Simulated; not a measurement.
SnGe:
```
SnGe
1.0
    3.82496     0.00000     0.00000
   -1.91248     3.31251     0.00000
    0.00000     0.00000     3.71085
Sn Ge
1 1
Cartesian
  0.00000   0.00000   0.00000
  1.91248   1.10417   1.85543
```

This is the PBEsol-relaxed structure. Tensor components refer to the Cartesian frame of this cell.

Task: All from DFT-PBEsol with PAW potentials, unless another level is named. Predict the Hill bulk and shear moduli.

Result: 58.9 and 18.8 GPa.

Task: And the highest zone-centre frequency?

Result: 141 cm⁻¹.

Task: Give the elastic constants (relaxed ions, GPa).

Result: C11 = 67.8, C12 = 45.7, C13 = 54.4, C33 = 107, C44 = 32.3.

Space group P-6m2. The cell is a constructed one: a structure type filled with these elements; neither database checked (COD, Materials Project) lists it. Its standing as an ambient phase is unchecked. The cell was relaxed with PBEsol under the symmetry of its start; of distortions, only those at the zone centre were tested. As this level gives no gap, shear constants depend on the k-mesh and smearing (Fermi–Dirac, 0.1 eV here). As this level gives no gap, phonon frequencies hold no LO–TO term and depend on the k-mesh and smearing (Fermi–Dirac, 0.1 eV here). On the denser mesh and wider smearing of the elastic run this cell carries a stress of 0.4 GPa. Spin–orbit coupling is left out wherever it is not named.

Potentials: the earlier of the program's two PAW sets. The files were generated under PBE; for other functionals the program regenerates the frozen cores, and for LDA and PBEsol the local potential too.
